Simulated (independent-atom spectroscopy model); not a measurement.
Simulated ion backscattering from a thin film (Rutherford cross sections with L'Ecuyer screening, mean atomic weights, no energy loss or resonances); ideal resolution, and atoms about as light as the ion give no peak. Conditions: 3 MeV ⁷Li ions, scattering angle 165°.

Task: Which composition gives this spectrum?

```
energy (keV)  relative intensity
        1251                0.74
        2576               100.0
```

In this model the signal per atom, relative to the largest, is 0.0444 for the peak at 1251, 1.00 for the peak at 2576.

A. TaS₃
B. Ta₆S
C. Ta₇S₁₂
D. Ta₅S₈

Result: B. Assignments: 1251 S, 2576 Ta. Intensity over signal per atom gives S 0.74/0.0444 ≈ 17, Ta 100.0/1.00 ≈ 100, in the ratio 1 : 6.
